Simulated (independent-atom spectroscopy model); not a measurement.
X-ray reflectivity of La₂O₃ / Si

Calculated: specular X-ray reflectivity by Parratt recursion with Névot-Croce roughness and Henke factors; no beam divergence or background; θ is the grazing angle of incidence, not 2θ. Photon energy 17479.3 eV; layers from the top.

```tsv
layer	density (g/cm³)	thickness (nm)	roughness of its top (nm)
La₂O₃	5.96	6.68	0.24
Si	2.33	substrate	0.11
```

```csv
θ (°),log₁₀ R
0.1,-0.04
0.15,-0.54
0.2,-1.02
0.25,-1.63
0.3,-2.49
0.35,-3.27
0.4,-2.85
0.45,-2.77
0.5,-2.94
0.55,-3.34
0.6,-4.09
0.65,-4.35
0.7,-3.86
0.75,-3.74
0.8,-3.86
0.85,-4.22
0.9,-4.99
0.95,-5.17
1,-4.58
1.05,-4.42
1.1,-4.51
1.15,-4.85
1.2,-5.67
1.25,-5.90
1.3,-5.17
1.35,-4.98
1.4,-5.05
1.45,-5.37
1.5,-6.20
1.55,-6.61
1.6,-5.70
1.65,-5.47
1.7,-5.52
1.75,-5.82
1.8,-6.60
1.85,-7.20
1.9,-6.18
1.95,-5.93
2,-5.95
2.05,-6.22
2.1,-6.88
2.15,-7.42
2.2,-6.61
2.25,-6.35
2.3,-6.35
2.35,-6.58
2.4,-7.09
2.45,-7.48
2.5,-6.98
2.55,-6.74
2.6,-6.73
2.65,-6.92
2.7,-7.30
2.75,-7.56
2.8,-7.30
2.85,-7.10
2.9,-7.08
2.95,-7.23
3,-7.50
3.05,-7.69
```

The reflectivity stays below one half from 0.15° on. Away from its ends the grid shows 9 minima deeper than 0.02 in log₁₀ R, and log₁₀ R is -7.7 at 3.05°.
